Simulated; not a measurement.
Rigid (001) slab of P, space group Cmce (No. 64):

```xyz
12
Lattice="6.6450 0.0000 0.0000 -1.6613 5.0958 0.0000 0.0000 0.0000 22.6511" Properties=species:S:1:pos:R:3 pbc="T T T"
P     1.6613    4.0116    8.5000
P     4.9838    4.0116    8.5000
P     0.0000    4.0116    9.9842
P     3.3225    4.0116    9.9842
P     1.6613    1.0842   10.5834
P     4.9838    1.0842   10.5834
P    -0.0002    0.9774   12.0751
P     3.3224    0.9774   12.0751
P     1.6560    3.8829   12.4286
P     4.9785    3.8829   12.4286
P    -0.0066    3.5093   13.8037
P     3.3159    3.5093   13.8037
```

Method: DFT PBE+D3(BJ), scalar-relativistic, plane waves, PAW. Cutoff 420 eV; k points 5×6×1 on the computed 13-atom cell (Γ-centred); Gaussian smearing, width 0.10 eV; no spin polarisation. The cell repeats along c with a dipole correction in the vacuum.

An adatom of Br is held over the places (i/4, j/4) of the 1×1 surface cell, counted from the highest atom (P), and only its height relaxes; one adatom per 33.9 Å². 

Heights over the highest slab atom in Å:

```csv
i,j=0,j=1,j=2,j=3
0,2.28,1.82,1.14,1.79
1,2.21,1.81,0.97,1.70
2,2.17,1.74,1.08,1.70
3,2.21,1.75,1.36,1.79
```

(1) Among these places, where is the adatom most and least stable, and how far apart in energy?

Spin polarisation was left out, and a magnetic state may lie lower.

## Answers

(1) Lowest at (i, j) = (1, 1); highest at (2, 0), 1.18 eV above. All energies in eV:

```csv
i,j=0,j=1,j=2,j=3
0,0.85,0.01,0.52,0.92
1,0.94,0.00,0.12,1.07
2,1.18,0.47,0.46,1.06
3,0.95,0.50,0.89,0.93
```

Wall time of the runs, where recorded: PBE+D3(BJ) relaxation (17 runs, 12 to 13 atoms), 42 s to 2.8 min each on 2 to 4 threads; PBE+D3(BJ) cell relaxation (4 atoms), 1.7 min on one thread. They ran on various Intel Xeon processors. Launch command of the longest: `dft run input.yaml --threads 2 --pin off --max-ram 5120MiB --backend cpu --events-out ev --progress --plain --runs-dir out`. This isn't a like-for-like benchmark. The hosts were shared with other jobs. The program was a development build.
